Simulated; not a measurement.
## SbS2NCl6: reading a single point

```xyz
10
Lattice="0.0000 0.0000 7.1274 4.6872 -4.0204 3.5637 4.6872 4.0204 -3.5637" Properties=species:S:1:pos:R:3 pbc="T T T"
N     4.6872    0.0000    0.0000
S     4.6872    1.4747    0.0000
S     4.6872   -1.4747    7.1274
Cl    4.6872   -1.6508    3.5637
Cl    4.6872    1.6508    3.5637
Sb    0.0000    0.0000    0.0000
Cl    1.6668    0.0000    1.7027
Cl    7.7077    0.0000    1.7027
Cl    1.6668    0.0000    5.4246
Cl    7.7077    0.0000    5.4246
```

Level: PBE, no spin polarisation; 420 eV; 5×5×5 Γ-centred mesh; fermi-dirac occupations (width 0.0149 eV); the program, fixed geometry.

Stress: The pressure is 3.1 GPa (compression positive), so with the atoms held at these fractions the cell would first expand; the forces are large, so a full relaxation may end otherwise. The principal stresses 2.0, 2.2, 5.1 GPa differ, so its shape would change too.
Formation energy: -0.35 eV an atom against the elements' usual phases (free molecules for gases, crystals otherwise, with no correction for O₂ or N₂), so it is bound against them; other compounds may still compete. Relaxing would lower it.
Band edges: Within 0.7 eV of the edges, the states project mainly on Cl p (89 %) below the gap and on S p (52 %), N p (23 %) and Cl p (14 %) above it.
Electronic structure: The gap is 1.77 eV, direct at the points sampled.
Forces: The largest is on S3 (and as large on other atoms): 1.85 eV/Å, components (0.00, -1.85, 0.00). It makes 180° with the line to a nearest neighbour, N1 at 1.47 Å, pointing away from it.

Origin: a database entry at a rescaled volume. 

Time and hardware: the run behind this (10 atoms in its input) took 44 s on one thread (processor not recorded). The program was a development build.
